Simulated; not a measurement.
An input:

Input:
```yaml
crystal:
  lattice:
    - [4.2268, 0.0, 0.0]
    - [0.0, 4.2268, 0.0]
    - [0.0, 0.0, 4.2268]
  atoms:
    - { symbol: Sc, position: [0.0, 0.0, 0.0] }
    - { symbol: Ti, position: [0.0, 0.5, 0.5] }
    - { symbol: Ti, position: [0.5, 0.0, 0.5] }
    - { symbol: Ti, position: [0.5, 0.5, 0.0] }
    - { symbol: C, position: [0.5, 0.5, 0.5] }
kpoints:
  mp_grid: { grid: [6, 6, 6] }
basis: { xc_grid: 2 }
hamiltonian:
  xc: pbesol
  pseudopotentials: { paw: { folder: ./paw }, kind: paw }
scf:
  occupations: { method: gaussian, width: 0.05 }
relax:
  f_tol: 0.02
  max_steps: 150
  cell: {}
output: { eigenvalues: true }
```

**Question.** How many symmetry operations and irreducible k-points will the run report?

**Answer.** 48 operations, 20 of 216 k-points.

**Question.** With a cutoff of 420 eV, how many plane waves at Γ?

**Answer.** 1419.

It took very roughly 18 core-seconds on shared server cores.

Space group Pm-3m (anti-perovskite). The start of the workflow was typed in or built on a structure type; neither database checked (COD, Materials Project) lists it. Its standing as an ambient phase is unchecked. The PBEsol relaxation kept the symmetry of its start; its stability against distortions is not shown here. The run is not spin-polarised.

Potentials: the earlier of the program's two PAW sets. The files were generated under PBE; for other functionals the program regenerates the frozen cores, and for LDA and PBEsol the local potential too.

The program is a plane-wave DFT code.
